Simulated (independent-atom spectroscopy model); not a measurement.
Model calculation of the angle-resolved photoelectron peak ratio of a uniform film on a substrate, with effective attenuation lengths from TPP-2M inelastic mean free paths (nominal band gaps) corrected for elastic scattering by the single-scattering albedo, Dirac-Hartree-Slater cross sections, magic-angle geometry in the dipole approximation. Angles are from the surface normal. Film Co (8.71 g/cm³) on Si (2.33 g/cm³), photon energy 1253.6 eV, peaks Co 2p3/2 (film) and Si 2s (substrate).

Attenuation lengths: 0.659 nm for the film peak in the film, 1.33 nm for the substrate peak in the film and 2.33 nm in the substrate.

**Question.** The model is R = R∞·[1 − exp(−d/(L_f cos θ))]/exp(−d/(L_s cos θ)), with L_f and L_s the lengths of the film and substrate peaks in the film, and R∞ = 6.928 the ratio of the two bulk signals. How thick is the film?

```
emission angle (°)  film/substrate ratio
                 0                  35.1
                10                  36.1
                20                  39.3
                30                  46.1
                40                  59.6
                45                  71.7
                50                  91.0
                55                   125
```

**Answer.** d = 2.2 nm. At normal emission 1 − exp(−d/L_f) = 0.965 and exp(−d/L_s) = 0.190, which gives R ≈ 35.1.
